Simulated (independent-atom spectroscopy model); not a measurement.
## Cs₂HgPdCl₆: ion backscattering

Material: Cs₂HgPdCl₆, density 4.344 g/cm³ (from a cell in the Crystallography Open Database). Simulated ion backscattering from a thin film (Rutherford cross sections with L'Ecuyer screening, mean atomic weights, no energy loss or resonances); ideal resolution, and atoms about as light as the ion give no peak.

Conditions: 2 MeV ⁴He ions, scattering angle 150°.

| energy (keV) | assignment | relative intensity | kinematic factor | cross section (b/sr) |
| --- | --- | --- | --- | --- |
| 1310 | Cl | 26.9 | 0.6549 | 0.420 |
| 1738 | Pd | 33.3 | 0.8690 | 3.12 |
| 1787 | Cs | 95.1 | 0.8937 | 4.45 |
| 1856 | Hg | 100.0 | 0.9282 | 9.36 |
